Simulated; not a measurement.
According to PBEsol (plane waves, PAW), AlN in the rock salt structure (Fm-3m) relaxes to a = 4.045 Å. Al has 6 nearest neighbours from 2.02 Å (octahedral); N has 6 nearest neighbours from 2.02 Å (octahedral). Its formation energy from the elements is -1.36 eV/atom, with no fitted shifts.

It is gapped at this level: 4.55 eV (indirect). The valence maximum lies at Γ and the conduction minimum at X (3 equivalent valleys). The screened hybrid HSE06 puts the gap at 6.03 eV. The electron mass is 0.33, 0.33, 0.58 mₑ (principal values).

An equation-of-state fit gives a bulk modulus of 262 GPa. The relaxed-ion elastic constants in GPa are C11 = 453, C12 = 168, C44 = 312. The elastic constants imply a Debye temperature near 1200 K. Perturbation theory gives ε∞ = 5.17. Letting the ions move raises it to ε0 = 18.4. Born charges are Al +2.97, N -2.97 e. The phonon dispersion is stable (no imaginary branch). Without the LO–TO term the highest mode at Γ lies at 463 cm⁻¹.

This is a known high-pressure phase of the composition, computed here at zero pressure and temperature. The PBEsol relaxation kept the symmetry of its start. The volume moved by -16 % from the start of the relaxation. The references are the lowest solids computed at this level, not always the standard phases (solids in place of the gases).

Potentials: the earlier of the program's two PAW sets. The files were generated under PBE; for other functionals the program regenerates the frozen cores, and for LDA and PBEsol the local potential too.
